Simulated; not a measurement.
W2CH2O2:
```xyz
7
Lattice="2.9724 0.0000 0.0000 -1.4862 2.5742 0.0000 0.0000 0.0000 41.0000" Properties=species:S:1:pos:R:3 pbc="T T F"
H      0.0000     0.0000    16.8000
O      0.0000     0.0000    17.7873
W      1.4862     0.8581    19.2359
C      0.0000     0.0000    20.5000
W      0.0000     1.7161    21.7641
O      0.0000     0.0000    23.2127
H      0.0000     0.0000    24.2000
```
The layer is periodic in x and y and isolated along z.

Relaxed with PBE.

### Question
Tabulate the total density of states from PBE in a plane-wave PAW code.

### Answer
States/eV per cell of 7 atoms, means over 0.25 eV bins, energy of the bin centre from the Fermi level.

| E (eV) | total |
|---|---|
| -7.85 | 2.90 |
| -7.60 | 3.42 |
| -7.35 | 2.97 |
| -7.10 | 3.58 |
| -6.85 | 3.02 |
| -6.60 | 4.38 |
| -6.35 | 1.80 |
| -6.10 | 4.98 |
| -5.85 | 13.50 |
| -5.60 | 1.78 |
| -5.35 | 1.51 |
| -5.10 | 3.69 |
| -4.85 | 1.23 |
| -4.60 | 0.40 |
| -4.35 | 0.75 |
| -4.10 | 0.97 |
| -3.85 | 1.19 |
| -3.60 | 1.49 |
| -3.35 | 1.32 |
| -3.10 | 1.21 |
| -2.85 | 0.40 |
| -2.60 | 0.79 |
| -2.35 | 1.09 |
| -2.10 | 0.90 |
| -1.85 | 0.92 |
| -1.60 | 1.64 |
| -1.35 | 1.21 |
| -1.10 | 1.07 |
| -0.85 | 1.42 |
| -0.60 | 3.48 |
| -0.35 | 1.88 |
| -0.10 | 2.32 |
| 0.15 | 2.16 |
| 0.40 | 2.27 |
| 0.65 | 2.14 |
| 0.90 | 2.59 |
| 1.15 | 3.48 |
| 1.40 | 5.89 |
| 1.65 | 5.55 |
| 1.90 | 5.23 |
| 2.15 | 6.34 |
| 2.40 | 3.41 |

Space group P-3m1 (M2XT2 MXene (hcp sites)-type). The layer was typed in or built on a layer type; whether it exists free-standing was not checked. Symmetry was held in the PBE relaxation; its stability against distortions is not shown here. The run is not spin-polarised. No Hubbard U is applied. Scalar-relativistic: spin–orbit coupling is off unless named, which matters more the heavier the elements.

Potentials: the later of the program's two PAW sets.
